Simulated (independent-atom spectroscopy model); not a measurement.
**LaFe₂Si₂: calculated X-ray and electron spectroscopy data**

Density 6.283 g/cm³ (from a DFT-relaxed cell); formula mass 307 g/mol; mass fractions La 45.3 %, Fe 36.4 %, Si 18.3 %.

**X-ray fluorescence.** Calculated with the Sherman equation for a thick sample under monochromatic light: primary fluorescence only, ideal detector. Only a fixed set of main lines is modelled (Kα, Kβ; from Sc Lℓ, Lη, Lα, Lβ1-4,6,15, Lγ1-3; from Gd Mα and Mβ, which are rough), and Siegbahn partners within 80 eV are merged at their weighted mean. Lines under 1 keV or 0.3 % are left out.

Conditions: 40 keV photons, incidence 60°, take-off 40° from the surface.

```csv
energy (keV),assignment,relative intensity,depth (μm)
4.649,"La Lα1,2",0.72,3.8
5.042,La Lβ1,0.46,4.7
6.400,"Fe Kα1,2",0.35,3.0
33.034,La Kα2,53.7,64
33.442,La Kα1,100.0,65
37.720,La Kβ3,11.3,73
37.801,La Kβ1,21.9,73
38.728,La Kβ2,7.3,74
```

The depth is the 1/e sampling depth of each line in this geometry.

**Photoelectron survey.** Simulated survey. Each area is atoms × Dirac-Hartree-Slater cross section × dipole angular factor (unpolarised light) × TPP-2M mean free path, with flat transmission and tabulated elemental binding energies, so there are no chemical shifts. The TPP-2M gap parameter is set to 0, which shortens the paths if the solid is an insulator. Listed are full shells bound by more than 14 eV, with kinetic energy above 150 eV and area above 1 % of the strongest (a doublet is listed only if both partners pass the cuts on binding and kinetic energy, and then whole if its stronger partner passes 1 %); Auger lines and the 2s levels of N, O and F are left out, and shallow levels are bands in real solids.

Conditions: photon energy 1486.7 eV, 90° between source and analyser.

| binding energy (eV) | assignment | relative intensity |
| --- | --- | --- |
| 16.8 | La 5p3/2 | 3.4 |
| 19.3 | La 5p1/2 | 1.7 |
| 34.3 | La 5s | 1.8 |
| 52.7 | Fe 3p | 23.3 |
| 91.3 | Fe 3s | 11.3 |
| 99.2 | Si 2p3/2 | 6.8 |
| 99.8 | Si 2p1/2 | 3.5 |
| 102.5 | La 4d5/2 | 25.6 |
| 105.3 | La 4d3/2 | 17.8 |
| 149.7 | Si 2s | 14.1 |
| 196.0 | La 4p3/2 | 19.6 |
| 205.8 | La 4p1/2 | 9.4 |
| 274.7 | La 4s | 8.1 |
| 706.8 | Fe 2p3/2 | 93.5 |
| 719.9 | Fe 2p1/2 | 47.7 |
| 836.0 | La 3d5/2 | 100.0 |
| 844.6 | Fe 2s | 39.0 |
| 853.0 | La 3d3/2 | 67.5 |
| 1128.0 | La 3p3/2 | 31.1 |
| 1209.0 | La 3p1/2 | 11.9 |

**Photon attenuation.** Computed as the mass-weighted sum of elemental attenuation coefficients from the Elam tables.

```
hν (keV)  μ/ρ (cm²/g)  half-value layer (mm)  photo (%)  coherent (%)  incoherent (%)
       5        212.5                0.00519       98.4           1.6             0.0
   8.048        278.5                0.00396       99.1           0.8             0.0
    8.69        228.0                0.00484       99.0           1.0             0.0
      15        53.16                 0.0208       97.5           2.3             0.2
      30        8.006                  0.138       92.4           6.2             1.5
    36.9        4.559                  0.242       89.4           7.9             2.7
      50        7.346                  0.150       95.2           3.1             1.7
      80        2.149                  0.513       89.4           4.8             5.8
     100        1.217                  0.906       84.2           5.8            10.0
     638      0.07846                   14.1        8.5           2.7            88.7
```

**X-ray optical constants.** Calculated from Henke scattering factors for independent atoms, n = 1 − δ + iβ; rough below about 100 eV and near edges. The attenuation length counts photoabsorption alone, and no critical angle is given where β exceeds 0.3 δ.

```tsv
hν (eV)	δ	β	attenuation length (μm)	critical angle (°)
146	3.003e-02	2.102e-02	0.0322	–
183.3	1.850e-02	9.258e-03	0.0581	–
392.4	4.517e-03	1.462e-03	0.172	–
1070	7.725e-04	3.780e-04	0.244	–
1253.6	6.105e-04	2.482e-04	0.317	–
6403.8	2.632e-05	3.330e-06	4.63	0.416
22162.9	2.375e-06	5.013e-08	88.8	0.125
```

The total electron density is 1.69 per Å³.
